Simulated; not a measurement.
Eu:
```xyz
1
Lattice="-2.2128 2.2128 2.2128 2.2128 -2.2128 2.2128 2.2128 2.2128 -2.2128" Properties=species:S:1:pos:R:3 pbc="T T T"
Eu     0.0000     0.0000     0.0000
```
Starting moments (μB, in the order of the atoms Eu): 7.8.

Relaxed with r²SCAN+D4. Special points in fractions of this cell's reciprocal vectors: Γ (0.000, 0.000, 0.000); H (0.500, -0.500, 0.500); N (0.000, 0.000, 0.500); P (0.250, 0.250, 0.250).

**Question.** List the band energies nearest the Fermi level at these points for DFT-r²SCAN+D4 with PAW potentials.

**Answer.** In eV from the Fermi level; about four levels below and three above (degenerate sets whole), none deeper than 8.9 eV; points with the same levels are listed once.

| k | below | above |
|---|---|---|
| Γ ↑ | -0.59 -0.59 -0.59 -0.55 | 1.99 1.99 1.99 |
| H ↑ | -0.70 -0.70 -0.70 -0.50 -0.50 -0.50 | 4.90 4.90 4.90 |
| N ↑ | -0.59 -0.57 -0.57 -0.55 | 0.30 0.46 3.54 |
| P ↑ | -0.56 -0.56 -0.56 -0.18 -0.18 -0.18 | 4.35 4.35 4.38 |
| Γ ↓ | -3.09 | 3.27 3.27 3.27 |
| H ↓ | – | 0.16 0.16 5.04 5.04 5.04 |
| N ↓ | -0.45 | 1.74 2.06 5.10 |
| P ↓ | – | 1.35 1.35 1.35 |

Space group Im-3m (bcc (W type)). The cell was relaxed with r²SCAN+D4 under the symmetry of its start. The final state is ferromagnetic, chosen from 3 collinear starts compared on coarse meshes (ties went to the first, and starts can fall back to one state), not a proven ground state. Textbook magnetic order: helical. Caveat: open 4f shells can settle in a state that is not the lowest. Other orbital occupations within this spin state were not tried. No Hubbard U is applied. The pairwise dispersion correction was not fitted to metals. Spin–orbit coupling is left out wherever it is not named.

Potentials: the later of the program's two PAW sets.
